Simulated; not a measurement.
How far is this Ti3W2C5 from the hull?

The calculation used an electronic-structure code, DFT PBE, scalar-relativistic, plane waves, PAW. All cells share a 420 eV cutoff and Γ-centred k meshes spaced at most about 0.3 Å⁻¹ (about 0.25 or finer for metals, 2π included). No spin polarisation.

The zero of energy is the elements' standard structures at the same level; no fitted shifts are applied.

Temperature and zero-point effects are left out. These runs have no spin–orbit coupling, which can matter for W. The reference form of C is held partly by dispersion forces, which this level lacks.

The competitors are the elements and 8 reference phases of this chemical system (from databases or known types: Ti2C, Ti3C2, Ti8C5, TiC, TiW, TiWC2, W2C, WC), relaxed at the same level; other known phases may be missing.

The candidate was reached from: Ti and W ordered on tungsten carbide sites.

```cif
data_structure
_symmetry_space_group_name_H-M 'P-6m2'
_symmetry_Int_Tables_number 187
_cell_length_a 2.9750
_cell_length_b 2.9750
_cell_length_c 13.8943
_cell_angle_alpha 90.000
_cell_angle_beta 90.000
_cell_angle_gamma 120.000
_cell_volume 106.50
loop_
_atom_site_label
_atom_site_type_symbol
_atom_site_symmetry_multiplicity
_atom_site_Wyckoff_symbol
_atom_site_fract_x
_atom_site_fract_y
_atom_site_fract_z
_atom_site_occupancy
Ti1 Ti 1 a 0.00000 0.00000 0.00000 1
Ti2 Ti 2 g 0.00000 0.00000 0.19507 1
W1 W 2 g 0.00000 0.00000 0.39749 1
C1 C 2 i 0.66667 0.33333 0.09988 1
C2 C 2 i 0.66667 0.33333 0.30221 1
C3 C 1 f 0.66667 0.33333 0.50000 1
```

Q: Is it stable, and against what?

A: Not stable. Its formation energy is -0.143 eV/atom. The lowest competing mixture at this composition is this:

```tsv
phase	space group	source	share of atoms	ΔE_f (eV/atom)
TiC	Fm-3m (No. 225)	textbook type	0.6000	-0.831
WC	P-6m2 (No. 187)	Materials Project	0.4000	-0.145
```

The mixture lies at -0.557 eV/atom, and the candidate lies 0.41 eV/atom above it. The candidate matches no cell in the subsets of the Crystallography Open Database and the Materials Project at hand. The margin is far too high for a likely synthesis.
